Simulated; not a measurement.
CoO (nearly rock salt, R-3m), the unnamed program at the r²SCAN level (PAW). The conduction-band minimum lies at T, with 1 equivalent valley. Second derivatives d²E/dk² of the lowest band at one valley (eV·Å²), along Cartesian directions:

```
direction  d²E/dk²
---------  -------
[100]        5.691
[010]        5.691
[001]        2.750
[110]        5.691
[101]        4.221
[011]        4.221
```

Find the principal effective masses, the density-of-states mass and the conductivity mass.

Off-diagonal terms follow from H_xy = H[110] − (H_xx + H_yy)/2, and m*/mₑ = 7.620 eV·Å² over each eigenvalue: 1.3, 1.3, 2.8. One valley's DOS mass (m₁m₂m₃)^(1/3) = 1.7, conductivity mass 3/(Σ 1/mᵢ) = 1.6 mₑ.

What effective density of states Nc follows at 300 K for parabolic valleys?

Nc = 2.509e19 × 1 × (1.7)^(3/2) ≈ 5.6e19 cm⁻³.

The cell lies within 0.08 Å of space group Fm-3m (rock salt), so the lower symmetry may be a remainder of the relaxation or due to the spin order. The r²SCAN relaxation kept the symmetry of its start, as lowered by the spin order. The final state is antiferromagnetic, chosen from 4 collinear starts compared on coarse meshes (ties went to the first, and starts can fall back to one state), not a proven ground state. Textbook magnetic order: antiferromagnetic. Other orbital occupations within this spin state were not tried. No Hubbard U is applied. Point labels and valley counts follow the cell and symmetry of the run, lower than the named group.

Potentials: the later of the program's two PAW sets.

Edges and masses are those of Kohn–Sham bands, whose gap is no quasiparticle gap.
